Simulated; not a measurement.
Relaxed candidate structures of SiC2:

A. P-3m1 (No. 164), hP6; a = 2.9476 Å, b = 2.9476 Å, c = 7.2635 Å, α = 90.00°, β = 90.00°, γ = 120.00°; Si 2d (0.333, 0.667, 0.296); C 2c (0.000, 0.000, 0.390); C 2d (0.333, 0.667, 0.035)

B. P6₄22 (No. 181), hP9; a = 6.6323 Å, b = 6.6323 Å, c = 3.9101 Å, α = 90.00°, β = 90.00°, γ = 120.00°; Si 3c (0.500, 0.000, 0.000); C 6j (0.289, 0.711, 0.167)

C. P4₁2₁2 (No. 92), tP12; a = b = 6.122 Å, c = 6.139 Å, α = β = γ = 90.00°; Si 4a (0.331, 0.331, 0.500); C 8b (0.079, 0.188, 0.421)

D. P4₂/mnm (No. 136), tP6, rutile type; a = b = 4.543 Å, c = 2.950 Å, α = β = γ = 90.00°; Si 2a (0.000, 0.000, 0.000); C 4g (0.207, 0.207, 0.500)

Put the candidates in order of energy per atom, lowest first, for PBE (plane waves to 420 eV, PAW, scalar-relativistic).

A (reference, the lowest of the structures calculated here), C (+0.337 eV/atom), B (+0.664 eV/atom), D (+1.40 eV/atom)

Which candidates are metallic at this level, and what gaps do the others have?

No gap: D. A: 1.45 eV (no spin-orbit coupling); B: 1.07 eV (no spin-orbit coupling); C: 0.82 eV (no spin-orbit coupling).

Each run could gain symmetry but not lose that of its start, so entries can be saddle points. All of these are generated cells (placed on structure types, drawn at random, substituted or restacked) that were not matched to a known phase here. The real structure of this composition may not be among these, and whether this composition forms is not checked here. Static energies at zero pressure. Each cell has its own k-point mesh; energy differences are given only to the digits this allows. No spin polarisation in the result. Gaps of cells over 8 atoms come from the SCF mesh and high-symmetry points alone.
